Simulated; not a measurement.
EuGa2:
```
CELL_PARAMETERS angstrom
      4.26606     0.00000     0.00000
     -2.13303     3.69452     0.00000
      0.00000     0.00000     4.52402
ATOMIC_POSITIONS crystal
  Eu 0.00000 0.00000 0.00000
  Ga 0.66667 0.33333 0.50000
  Ga 0.33333 0.66667 0.50000
```
The run started spin-polarised and ended ferromagnetic.

Relaxed with r²SCAN.

Question: Which orbitals make up the states near the Fermi level in plane-wave PAW r²SCAN?

Answer: Within 0.5 eV of the Fermi level: Eu 4f 82 %, Ga 4p 10 %, Eu 5d 7 %. Projections are on Löwdin-orthogonalised atomic valence shells; empty p or d shells of many metals are not among them.

Question: Tabulate the density of states.

Answer: States/eV per cell of 3 atoms, in 0.25 eV bins, energy from the Fermi level.

```tsv
E (eV)	total	Eu 4f	Ga 4p	Eu 5d
-7.85	0.82	0.00	0.19	0.11
-7.60	0.89	0.00	0.22	0.13
-7.35	1.15	0.00	0.28	0.19
-7.10	1.02	0.00	0.26	0.15
-6.85	0.50	0.00	0.14	0.08
-6.60	0.25	0.00	0.07	0.04
-6.35	0.02	0.00	0.01	0.00
-6.10	0.16	0.00	0.06	0.02
-5.85	0.73	0.00	0.29	0.11
-5.60	0.82	0.00	0.33	0.11
-5.35	0.82	0.01	0.35	0.10
-5.10	0.69	0.01	0.29	0.08
-4.85	0.55	0.00	0.23	0.07
-4.60	0.49	0.00	0.21	0.06
-4.35	0.43	0.00	0.19	0.06
-4.10	0.39	0.00	0.17	0.05
-3.85	0.39	0.00	0.18	0.06
-3.60	0.40	0.00	0.19	0.06
-3.35	0.52	0.01	0.28	0.07
-3.10	0.60	0.01	0.36	0.08
-2.85	0.71	0.01	0.46	0.09
-2.60	0.82	0.01	0.55	0.10
-2.35	1.22	0.02	0.86	0.14
-2.10	1.40	0.02	1.00	0.18
-1.85	1.42	0.03	0.99	0.21
-1.60	1.53	0.05	1.07	0.25
-1.35	1.74	0.09	1.23	0.28
-1.10	1.98	0.15	1.38	0.32
-0.85	2.36	0.29	1.47	0.49
-0.60	2.55	0.60	1.29	0.56
-0.35	23.49	21.57	1.16	0.66
-0.10	6.16	4.48	0.97	0.63
0.15	1.40	0.32	0.55	0.49
0.40	1.05	0.11	0.40	0.51
0.65	1.11	0.06	0.36	0.64
0.90	1.03	0.04	0.31	0.63
1.15	0.95	0.03	0.27	0.61
1.40	0.84	0.02	0.22	0.56
1.65	0.58	0.01	0.15	0.38
1.90	0.63	0.02	0.16	0.33
2.15	1.06	0.03	0.29	0.46
2.40	1.82	0.05	0.54	0.75
2.65	2.06	0.07	0.61	0.86
2.90	1.81	0.07	0.51	0.80
3.15	1.43	0.04	0.33	0.75
3.40	1.76	0.04	0.35	0.98
3.65	2.18	0.08	0.41	1.20
3.90	2.42	0.10	0.44	1.31
4.15	2.43	0.12	0.39	1.39
4.40	3.07	0.14	0.44	1.81
4.65	2.89	0.20	0.42	1.68
```

Space group P6/mmm. The workflow started from a Materials Project entry (that database holds measured and hypothetical structures alike); the Crystallography Open Database files this formula in space group No. 191, but the cells were not matched. Whether it is the stable phase at ambient conditions was not checked. The r²SCAN relaxation kept the symmetry of its start; whether a distortion lowers the energy is not shown. The state shown is ferromagnetic. Of 4 collinear orders compared on coarse meshes, an antiferromagnetic one in a doubled cell, q = (1 1 0)/2, came out slightly lower in energy, so close that it was taken as a tie; the ferromagnet is not a proven ground state. Caveat: open 4f shells can settle in a state that is not the lowest. Other orbital occupations within this spin state were not tried. No Hubbard U is applied. Spin–orbit coupling is left out wherever it is not named.

Potentials: the later of the program's two PAW sets.
